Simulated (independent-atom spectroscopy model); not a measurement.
Model calculation of the refractive index n = 1 − δ + i β from Henke atomic scattering factors, independent atoms; the tables cover 30 eV to 30 keV.

The intended calculation: DyAlPd, density 8.337 g/cm³, photon energy 5414.7 eV.

Q: The run returned δ = 4.791e-06 and β = 5.923e-07. What was wrong with the input?

A: The density was typed ten times too small, and δ and β scale with it. The sound input gives δ = 4.791e-05 and β = 5.923e-06. The typed input was:

```yaml
formula: DyAlPd
density: 0.8337   # g/cm3
photon_energy: 5414.7   # eV
```
